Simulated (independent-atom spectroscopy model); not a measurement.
# X-ray reflectivity of GaN / CdTe / LiF / PbS / Si

Simulated: specular X-ray reflectivity by Parratt recursion with Névot-Croce roughness and Henke factors; no beam divergence or background; θ is the grazing angle of incidence, not 2θ. Photon energy 8047.8 eV; layers from the top.

| layer | density (g/cm³) | thickness (nm) | roughness of its top (nm) |
| --- | --- | --- | --- |
| GaN | 5.73 | 12 | 0.73 |
| CdTe | 5.84 | 2.63 | 0.85 |
| LiF | 2.41 | 15.2 | 0.31 |
| PbS | 6.74 | 1.97 | 0.29 |
| Si | 2.33 | substrate | 0.66 |

(θ (°), log₁₀ R): (0.080, -0.01), (0.110, -0.01), (0.140, -0.01), (0.170, -0.01), (0.200, -0.02), (0.230, -0.03), (0.260, -0.07), (0.290, -0.10), (0.320, -0.15), (0.350, -0.33), (0.380, -0.87), (0.410, -1.27), (0.440, -1.57), (0.470, -5.76), (0.500, -1.60), (0.530, -1.28), (0.560, -1.40), (0.590, -1.93), (0.620, -2.94), (0.650, -2.28), (0.680, -2.24), (0.710, -2.85), (0.740, -2.85), (0.770, -2.20), (0.800, -2.08), (0.830, -2.30), (0.860, -3.06), (0.890, -3.80), (0.920, -2.86), (0.950, -2.82), (0.980, -3.22), (1.010, -3.37), (1.040, -2.88), (1.070, -2.73), (1.100, -2.90), (1.130, -3.51), (1.160, -5.23), (1.190, -3.58), (1.220, -3.38), (1.250, -3.59), (1.280, -3.84), (1.310, -3.55), (1.340, -3.34), (1.370, -3.41), (1.400, -3.80), (1.430, -5.00), (1.460, -4.59), (1.490, -4.05), (1.520, -4.04), (1.550, -4.21), (1.580, -4.18), (1.610, -3.98), (1.640, -3.95), (1.670, -4.14), (1.700, -4.69), (1.730, -6.33), (1.760, -4.95), (1.790, -4.62), (1.820, -4.60), (1.850, -4.65)

The reflectivity stays below one half from 0.35° on. Away from its ends the grid shows 10 minima deeper than 0.02 in log₁₀ R, and log₁₀ R is -4.7 at 1.85°.
